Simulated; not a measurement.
Total density of states per atom from the unnamed program at the PBE level (PAW), in 0.25 eV bins, energy from the valence-band maximum:

(E (eV), states/eV/atom): (-7.85, 0.00); (-7.60, 0.00); (-7.35, 0.00); (-7.10, 0.00); (-6.85, 0.00); (-6.60, 0.00); (-6.35, 0.00); (-6.10, 0.00); (-5.85, 0.00); (-5.60, 0.00); (-5.35, 0.00); (-5.10, 0.00); (-4.85, 0.00); (-4.60, 0.00); (-4.35, 0.00); (-4.10, 0.00); (-3.85, 0.00); (-3.60, 0.00); (-3.35, 0.00); (-3.10, 0.00); (-2.85, 0.00); (-2.60, 0.00); (-2.35, 0.00); (-2.10, 0.00); (-1.85, 0.00); (-1.60, 0.00); (-1.35, 0.00); (-1.10, 0.00); (-0.85, 0.00); (-0.60, 1.85); (-0.35, 4.61); (-0.10, 5.53); (0.15, 0.00); (0.40, 0.00); (0.65, 0.00); (0.90, 0.00); (1.15, 0.00); (1.40, 0.00); (1.65, 0.00); (1.90, 0.00); (2.15, 0.00); (2.40, 0.00); (2.65, 0.00); (2.90, 0.00); (3.15, 0.00); (3.40, 0.00); (3.65, 0.00); (3.90, 0.00); (4.15, 0.00); (4.40, 0.00); (4.65, 0.00); (4.90, 0.00); (5.15, 0.00); (5.40, 0.00); (5.65, 0.00); (5.90, 0.00); (6.15, 0.02); (6.40, 0.04); (6.65, 0.06); (6.90, 0.07); (7.15, 0.09); (7.40, 0.11); (7.65, 0.13); (7.90, 0.15); (8.15, 0.20); (8.40, 0.41); (8.65, 0.61); (8.90, 0.98); (9.15, 1.23); (9.40, 0.73); (9.65, 1.07); (9.90, 1.37); (10.15, 0.58); (10.40, 0.14); (10.65, 0.07)

Task: Pick the material that matches.
A) KF, rock salt
B) K, bcc (W type)
C) ZrAg, rock salt
D) MoN, rock salt

Result: A, KF, rock salt. Top 1 eV of the valence band: F 2p 97 %. Bottom 1 eV of the conduction band: K 4s 82 %, F 2s 10 %. Projections are on Löwdin-orthogonalised atomic valence shells; empty p or d shells of many metals are not among them.

Space group Fm-3m (rock salt). The cell was relaxed with PBE under the symmetry of its start.

Potentials: the earlier of the program's two PAW sets.
